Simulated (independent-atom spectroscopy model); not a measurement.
Simulated: specular X-ray reflectivity by Parratt recursion with Névot-Croce roughness and Henke factors; no beam divergence or background; θ is the grazing angle of incidence, not 2θ. Photon energy 6930.3 eV (λ = 1.7890 Å).

Task: A film of Si₃N₄ lies on Si (density 2.33 g/cm³, roughness 0.72 nm). What thickness, density and surface roughness give this curve?

(θ (°), log₁₀ R): (0.080, -0.01), (0.110, -0.01), (0.140, -0.01), (0.170, -0.01), (0.200, -0.02), (0.230, -0.02), (0.260, -0.04), (0.290, -0.15), (0.320, -1.02), (0.350, -1.02), (0.380, -1.27), (0.410, -1.83), (0.440, -1.76), (0.470, -1.77), (0.500, -2.09), (0.530, -2.47), (0.560, -2.35), (0.590, -2.32), (0.620, -2.56), (0.650, -2.94), (0.680, -2.93), (0.710, -2.80), (0.740, -2.90), (0.770, -3.25), (0.800, -3.48), (0.830, -3.30), (0.860, -3.26), (0.890, -3.46), (0.920, -3.84), (0.950, -3.87), (0.980, -3.68), (1.010, -3.71), (1.040, -3.99), (1.070, -4.37), (1.100, -4.23), (1.130, -4.07), (1.160, -4.16), (1.190, -4.52), (1.220, -4.83), (1.250, -4.59)

Result: The curve was made with thickness 34.7 nm, density 2.93 g/cm³ and roughness 0.95 nm. In a fit the fringe spacing fixes the thickness, the fringe contrast, and the critical angle where the film's is the higher one, the density, and the decay at high angle the roughness. Three successive clear minima on this grid, from 0.95° to 1.22°, give λ/(2Δsin θ) ≈ 38 nm without a refraction correction.
